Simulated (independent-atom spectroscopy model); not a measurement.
Simulated: angle-resolved photoelectron peak ratio of a uniform film on a substrate, with effective attenuation lengths from TPP-2M inelastic mean free paths (nominal band gaps) corrected for elastic scattering by the single-scattering albedo, Dirac-Hartree-Slater cross sections, magic-angle geometry in the dipole approximation. Angles are from the surface normal. Film Bi₂Se₃ (6.22 g/cm³) on SrTiO₃ (5.12 g/cm³), photon energy 1253.6 eV, peaks Bi 4f7/2 (film) and O 1s (substrate).

Attenuation lengths: 2.00 nm for the film peak in the film, 1.44 nm for the substrate peak in the film and 1.25 nm in the substrate.

Question: The model is R = R∞·[1 − exp(−d/(L_f cos θ))]/exp(−d/(L_s cos θ)), with L_f and L_s the lengths of the film and substrate peaks in the film, and R∞ = 1.751 the ratio of the two bulk signals. How thick is the film?

```tsv
emission angle (°)	film/substrate ratio
0	35.8
10	37.7
20	44.4
30	60.0
40	98.4
45	140
50	220
```

Answer: d = 4.5 nm. At normal emission 1 − exp(−d/L_f) = 0.895 and exp(−d/L_s) = 0.0438, which gives R ≈ 35.8.
